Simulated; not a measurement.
PbS:
```
CELL_PARAMETERS angstrom
      2.08715     1.20502     3.40720
     -2.08715     1.20502     3.40720
      0.00000    -2.41003     3.40720
ATOMIC_POSITIONS crystal
  Pb 0.50000 0.50000 0.50000
  S  0.00000 0.00000 0.00000
```

Relaxed with PBEsol. Special points in fractions of this cell's reciprocal vectors: Γ (0.000, 0.000, 0.000); T (0.500, 0.500, 0.500); H2 (0.750, 0.250, 0.500); H0 (0.500, -0.250, 0.250); L (0.500, 0.000, 0.000); S0 (0.375, -0.375, 0.000); S2 (0.625, 0.000, 0.375); F (0.500, 0.000, 0.500).

**Question.** List the band energies nearest the valence-band maximum at these points for PBEsol with spin–orbit coupling in a plane-wave PAW code.

**Answer.** In eV from the valence-band maximum; about four levels below and three above (degenerate sets whole), none deeper than 8.9 eV; points with the same levels are listed once.

```
k                     below                          above
--  -----------------------  -----------------------------
Γ   -1.98 -1.98 -1.98 -1.98  3.65 3.65 6.18 6.18 6.18 6.18
T     -1.66 -1.66 0.00 0.00            0.23 0.23 1.68 1.68
H2  -4.26 -4.26 -0.86 -0.86            2.06 2.06 4.67 4.67
L     -1.66 -1.66 0.00 0.00            0.23 0.23 1.69 1.69
S0  -2.92 -2.92 -2.36 -2.36            3.12 3.12 4.27 4.27
F   -3.56 -3.56 -3.23 -3.23            3.90 3.90 4.71 4.71
```

Space group Fm-3m (rock salt). Symmetry was held in the PBEsol relaxation. Point labels and valley counts follow the cell and symmetry of the run, lower than the named group.

Potentials: the earlier of the program's two PAW sets. The files were generated under PBE; for other functionals the program regenerates the frozen cores, and for LDA and PBEsol the local potential too.
